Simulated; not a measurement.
MgSe (wurtzite)

```
MgSe
1.0
    4.22188     0.00000     0.00000
   -2.11094     3.65625     0.00000
    0.00000     0.00000     6.81473
Mg Se
2 2
Cartesian
  2.11094   1.21875   3.39502
  0.00000   2.43750   6.80239
  2.11094   1.21875   5.97523
  0.00000   2.43750   2.56787
```

The slice is a (1 -1 0 0) plane (indices of the conventional cell) through the point (0.667, 0.333, 0.877) (fractional), spanned by u = [110] and v = [001] in vectors of this cell: u (4.22 Å) and v (6.81 Å, at 90° to u). It covers one period; positions are fractions (u, v).

Method: r2SCAN (plane waves to 500 eV, PAW, scalar-relativistic). k mesh 9×9×5. Near the nuclei the fields are pseudised (PAW); where an atom keeps semicore shells as valence, they peak there. MgSe was relaxed with its symmetry unable to fall. This structure of MgSe comes from the Materials Project and wasn't matched to a measured cell, so whether it has been observed is unchecked; the measured ambient cells at hand have space group No. 225.

### Question
Around which element is the density of the highest valence band (whole band, smooth part) largest on this plane?

### Answer
Se. Mean over a disc round each atom, of radius 0.45 times the shortest bond: Se 0.099, Mg 0.006 e/Å³.

### Question
What is the ELF at the density minimum of the shortest Mg–Se line in this plane (2.58 Å)?

### Answer
0.2.

### Question
What is the valence density on the shortest Mg–Se line in this plane (2.58 Å), at its minimum between the atoms?

### Answer
0.19 e/Å³.

### Question
Sketch the density of the highest valence band (whole band, smooth part) on this plane as a map.

### Answer
```
|==++**==::..        ..::==**++|
|@@@@**--..            ..--**@@|
|@@##++::..            ..::++##|
|++==--..                ..--==|
|--::....                ....::|
|....                        ..|
|                              |
|                              |
|            ........          |
|          ............        |
|          ............        |
|          ............        |
|          ............        |
|            ........          |
|              ....            |
|                              |
|                              |
|                              |
|......                    ....|
|----::..                ..::--|
|##**==--..            ..--==**|
|@@%%**==::..        ..::==**%%|
|==++**==::..        ..::==**++|
|  ::++==::..        ..::==++::|
```
Scale: ten equal steps from 0.000 (start of ' ') to 0.173 (end of '@'), in the order ' .:-=+*#%@'. Values: density of the highest valence band (whole band, smooth part) in e/Å³. The map has 15 points along u (two characters each, u = 0 at the left) and 24 along v (v = 0 in the bottom row).
